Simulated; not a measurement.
Consider the following.

Relaxed Rb$_{2}$O (anti-fluorite):

```yaml
crystal:
  lattice:
    - [2.38578, 1.37743, 3.89718]
    - [-2.38578, 1.37743, 3.89718]
    - [0.00000, -2.75486, 3.89718]
  atoms:
    - { symbol: Rb, position: [0.25001, 0.25001, 0.25001] }
    - { symbol: Rb, position: [0.74999, 0.74999, 0.74999] }
    - { symbol: O, position: [0.00000, 0.00000, 0.00000] }
```

In this cell atom 3 (O, nearest neighbour Rb at 2.922 Å; its periodic images, 4.8 Å or more away, move with it) is moved by s towards the nearest neighbour, unit vector (0.000, 0.943, -0.333); all other atoms and the cell stay fixed.

All values below come from r2SCAN (plane waves to 500 eV, PAW, scalar-relativistic). k mesh 7×7×7 (Γ-centred), Fermi-Dirac smearing 0.05 eV. Energies are smeared free energies. Rb2O was relaxed with its symmetry unable to fall. The relaxation of Rb2O began in R-3m and ended in Fm-3m (within 0.01 Å). ΔE is measured from the undisplaced structure.

The scan covers s from -0.290 to 0.290 Å in 11 points.

**Question.** Is the energy the same for equal positive and negative displacements?

**Answer.** Even: the same for both signs. With its periodic images moving along, the atom's site symmetry is m-3m (within 0.01 Å), which contains inversion.

**Question.** What force acts on the atom along the line at s = -0.290 Å?

**Answer.** 0.581 eV/Å.

**Question.** What is the force constant k = d²E/ds² of this move at s = 0?

**Answer.** 1.71 eV/Å².

(A displaced cell: forces are minus the slopes of the energy, force constants its curvatures, and phonons follow from these.)
